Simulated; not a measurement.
RbFeSe₂O₈:
```cif
data_FeO8RbSe2
_chemical_formula_sum 'Rb1 Fe1 Se2 O8'
_space_group_name_H-M_alt 'P 1'
_space_group_IT_number 1
_cell_length_a 5.39676
_cell_length_b 5.39676
_cell_length_c 7.93341
_cell_angle_alpha 90.000
_cell_angle_beta 90.000
_cell_angle_gamma 120.000
loop_
_space_group_symop_operation_xyz
  'x, y, z'
loop_
_atom_site_label
_atom_site_type_symbol
_atom_site_fract_x
_atom_site_fract_y
_atom_site_fract_z
_atom_site_occupancy
Rb1 Rb 0.00000 0.00000 0.00000 1
Fe1 Fe 0.00000 0.00000 0.50000 1
Se1 Se 0.33333 0.66667 0.72224 1
Se2 Se 0.66667 0.33333 0.27776 1
O1 O 0.66667 0.33333 0.07445 1
O2 O 0.33333 0.66667 0.92555 1
O3 O 0.66641 0.83320 0.65429 1
O4 O 0.16680 0.83320 0.65429 1
O5 O 0.16680 0.33359 0.65429 1
O6 O 0.83320 0.66641 0.34571 1
O7 O 0.83320 0.16680 0.34571 1
O8 O 0.33359 0.16680 0.34571 1
```
The run started spin-polarised and ended ferromagnetic, with 5 μB per cell.

Relaxed with r²SCAN.

Question: Which orbitals make up the states near the band edges at the r²SCAN level (PAW)?

Answer: Top 1 eV of the valence band: O 2p 94 %. Bottom 1 eV of the conduction band: Fe 3d 84 %, O 2p 13 %. Projections are on Löwdin-orthogonalised atomic valence shells; empty p or d shells of many metals are not among them.

Question: Tabulate the density of states.

Answer: States/eV per cell of 12 atoms, in 0.25 eV bins, energy from the valence-band maximum.

| E (eV) | total | O 2p | Fe 3d | Rb 4p |
|---|---|---|---|---|
| -7.86 | 24.00 | 0.63 | 0.07 | 23.08 |
| -7.61 | 0.11 | 0.07 | 0.00 | 0.00 |
| -7.36 | 3.95 | 2.08 | 0.87 | 0.08 |
| -7.11 | 4.74 | 2.63 | 0.87 | 0.05 |
| -6.86 | 2.16 | 1.25 | 0.32 | 0.02 |
| -6.61 | 3.64 | 2.32 | 0.27 | 0.02 |
| -6.36 | 6.68 | 4.43 | 0.33 | 0.03 |
| -6.11 | 7.76 | 4.98 | 0.49 | 0.05 |
| -5.86 | 2.96 | 1.98 | 0.05 | 0.02 |
| -5.61 | 0.60 | 0.29 | 0.16 | 0.01 |
| -5.36 | 4.43 | 2.22 | 1.05 | 0.03 |
| -5.11 | 6.07 | 3.46 | 0.66 | 0.05 |
| -4.86 | 10.06 | 4.08 | 4.06 | 0.03 |
| -4.61 | 5.43 | 1.57 | 3.30 | 0.01 |
| -4.36 | 1.40 | 0.44 | 0.77 | 0.00 |
| -4.11 | 0.00 | 0.00 | 0.00 | 0.00 |
| -3.86 | 0.00 | 0.00 | 0.00 | 0.00 |
| -3.61 | 1.59 | 0.54 | 0.72 | 0.00 |
| -3.36 | 1.84 | 0.71 | 0.76 | 0.00 |
| -3.11 | 6.10 | 3.70 | 1.49 | 0.01 |
| -2.86 | 9.43 | 8.03 | 0.78 | 0.02 |
| -2.61 | 6.04 | 5.07 | 0.52 | 0.02 |
| -2.36 | 7.88 | 6.77 | 0.54 | 0.02 |
| -2.11 | 11.16 | 9.89 | 0.57 | 0.06 |
| -1.86 | 14.87 | 13.49 | 0.62 | 0.08 |
| -1.61 | 17.86 | 16.72 | 0.39 | 0.08 |
| -1.36 | 3.62 | 3.41 | 0.05 | 0.02 |
| -1.11 | 11.53 | 9.99 | 1.07 | 0.02 |
| -0.86 | 13.11 | 12.15 | 0.61 | 0.01 |
| -0.61 | 12.30 | 11.80 | 0.26 | 0.01 |
| -0.36 | 11.89 | 11.36 | 0.32 | 0.01 |
| -0.11 | 6.77 | 6.19 | 0.46 | 0.00 |
| 0.14 | 0.00 | 0.00 | 0.00 | 0.00 |
| 0.39 | 0.00 | 0.00 | 0.00 | 0.00 |
| 0.64 | 0.00 | 0.00 | 0.00 | 0.00 |
| 0.89 | 0.00 | 0.00 | 0.00 | 0.00 |
| 1.14 | 0.00 | 0.00 | 0.00 | 0.00 |
| 1.39 | 0.00 | 0.00 | 0.00 | 0.00 |
| 1.64 | 0.13 | 0.01 | 0.11 | 0.00 |
| 1.89 | 2.24 | 0.19 | 1.93 | 0.00 |
| 2.14 | 5.01 | 0.60 | 4.28 | 0.00 |
| 2.39 | 4.62 | 0.74 | 3.83 | 0.00 |
| 2.64 | 1.42 | 0.26 | 0.92 | 0.00 |
| 2.89 | 2.00 | 0.37 | 1.30 | 0.00 |
| 3.14 | 1.39 | 0.25 | 0.93 | 0.00 |
| 3.39 | 3.19 | 0.53 | 2.25 | 0.00 |
| 3.64 | 0.00 | 0.00 | 0.00 | 0.00 |
| 3.89 | 0.01 | 0.00 | 0.00 | 0.00 |
| 4.14 | 0.16 | 0.05 | 0.00 | 0.00 |
| 4.39 | 0.37 | 0.13 | 0.00 | 0.00 |
| 4.64 | 0.58 | 0.21 | 0.01 | 0.00 |
| 4.89 | 0.92 | 0.36 | 0.01 | 0.00 |
| 5.14 | 1.33 | 0.55 | 0.02 | 0.00 |
| 5.39 | 1.77 | 0.77 | 0.03 | 0.00 |
| 5.64 | 2.50 | 1.14 | 0.04 | 0.00 |
| 5.89 | 2.83 | 1.32 | 0.07 | 0.00 |
| 6.14 | 2.57 | 1.21 | 0.08 | 0.00 |
| 6.39 | 0.90 | 0.40 | 0.08 | 0.00 |

Space group P-3m1. The workflow started from a Materials Project entry (that database holds measured and hypothetical structures alike); the Crystallography Open Database copy checked does not list it. Its standing as an ambient phase is unchecked. The starting structure was P321 and the r²SCAN relaxation ended in the higher symmetry P-3m1; its stability against distortions is not shown here. The final state is ferromagnetic, the only order run, not a proven ground state. The cell computed holds one magnetic atom, so no antiferromagnetic order was within reach. Other orbital occupations within this spin state were not tried. No Hubbard U is applied. Spin–orbit coupling is left out wherever it is not named.

Potentials: the later of the program's two PAW sets.
